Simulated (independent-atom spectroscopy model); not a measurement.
# Simulated characterisation of Sr₃Fe₃N₅

Density 5.179 g/cm³ (from a DFT-relaxed cell); formula mass 500 g/mol; mass fractions Sr 52.5 %, Fe 33.5 %, N 14.0 %.

**Photoelectron survey.** Simulated survey. Each area is atoms × Dirac-Hartree-Slater cross section × dipole angular factor (unpolarised light) × TPP-2M mean free path, with flat transmission and tabulated elemental binding energies, so there are no chemical shifts. The TPP-2M gap parameter is set to 0, which shortens the paths if the solid is an insulator. At this photon energy non-dipole terms are ignored and TPP-2M is extrapolated. Listed are full shells bound by more than 14 eV, with kinetic energy above 150 eV and area above 1 % of the strongest (a doublet is listed only if both partners pass the cuts on binding and kinetic energy, and then whole if its stronger partner passes 1 %); Auger lines and the 2s levels of N, O and F are left out, and shallow levels are bands in real solids.

Conditions: photon energy 5414.7 eV, 45° between source and analyser.

```tsv
binding energy (eV)	assignment	relative intensity
20.1	Sr 4p3/2	2.3
21.6	Sr 4p1/2	1.3
38.9	Sr 4s	2.3
52.7	Fe 3p	4.7
91.3	Fe 3s	4.7
134.2	Sr 3d5/2	3.6
136.0	Sr 3d3/2	2.5
270.0	Sr 3p3/2	18.9
280.3	Sr 3p1/2	10.4
358.7	Sr 3s	14.8
401.6	N 1s	6.1
706.8	Fe 2p3/2	21.9
719.9	Fe 2p1/2	11.7
844.6	Fe 2s	28.5
1940.0	Sr 2p3/2	100.0
2007.0	Sr 2p1/2	54.3
2216.0	Sr 2s	58.2
```

**X-ray fluorescence.** Simulated primary fluorescence of a thick homogeneous sample (Sherman equation, xraylib cascade cross sections); no secondary enhancement or detector response. Only a fixed set of main lines is modelled (Kα, Kβ; from Sc Lℓ, Lη, Lα, Lβ1-4,6,15, Lγ1-3; from Gd Mα and Mβ, which are rough), and Siegbahn partners within 80 eV are merged at their weighted mean. Lines under 1 keV or 0.3 % are left out.

Conditions: 30 keV photons, incidence 45°, take-off 45° from the surface.

```tsv
energy (keV)	assignment	relative intensity	depth (μm)
6.400	Fe Kα1,2	4.2	9.1
7.058	Fe Kβ1,3	0.72	12
14.142	Sr Kα1,2	100.0	28
15.832	Sr Kβ1,3	19.5	34
16.085	Sr Kβ2	2.6	35
```

The depth is the 1/e sampling depth of each line in this geometry.
